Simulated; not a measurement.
In the unnamed program at the HSE06 level (PAW), ZnO in the hexagonal phase (P6_3mc; Pearson symbol hP12) relaxes to a = 3.237 Å, c = 15.784 Å. Zn on 2a has 4 nearest neighbours from 1.98 Å (tetrahedral); Zn on 2b has 4 nearest neighbours from 1.98 Å (tetrahedral); Zn on 2b has 4 nearest neighbours from 1.98 Å (tetrahedral); O on 2a has 4 nearest neighbours from 1.98 Å (tetrahedral).

The Kohn–Sham gap is 2.42 eV (direct). The valence maximum lies at Γ and the conduction minimum at Γ.

The bulk modulus is 145 GPa. Bader charges are Zn +1.29, O -1.29 e.

A made-up cell: these elements were put on the sites of a structure type. Its sites differ from those of the usual phase in this space group: another stacking or structure type. The HSE06 relaxation kept the symmetry of its start; its stability against distortions is not shown here. The hybrid was solved on a coarse mesh, the path and, where they were found, the r²SCAN edge points; its band edges are the extreme levels among these.

Potentials: the later of the program's two PAW sets.
